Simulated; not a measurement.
An input:

Input:
```yaml
crystal:
  lattice:
    - [0.0, 2.111153, 2.111153]
    - [2.111153, 0.0, 2.111153]
    - [2.111153, 2.111153, 0.0]
  atoms:
    - { symbol: N, position: [0.0, 0.0, 0.0], spin: 0.0 }
    - { symbol: V, position: [0.5, 0.5, 0.5], spin: 2.0 }
kpoints:
  mp_grid: { grid: [10, 10, 10] }
basis: { xc_grid: 2 }
hamiltonian:
  xc: pbe
  pseudopotentials: { kind: paw }
magnetization: { spin_polarized: true }
scf:
  occupations: { method: gaussian, width: 0.05 }
relax:
  f_tol: 0.02
  max_steps: 150
  cell: {}
output: { eigenvalues: true, populations: true }
```

### Question
How many symmetry operations and irreducible k-points will the run report?

### Answer
48 operations, 47 of 1000 k-points.

### Question
With a cutoff of 420 eV, how many plane waves at Γ?

### Answer
339.

It took about 12 core-seconds (a rough figure) on shared server cores.

Space group Fm-3m (rock salt). Symmetry was held in the PBE relaxation. The workflow began spin-polarised and lost its moments.

Potentials: the later of the program's two PAW sets.

The program is a plane-wave DFT code.
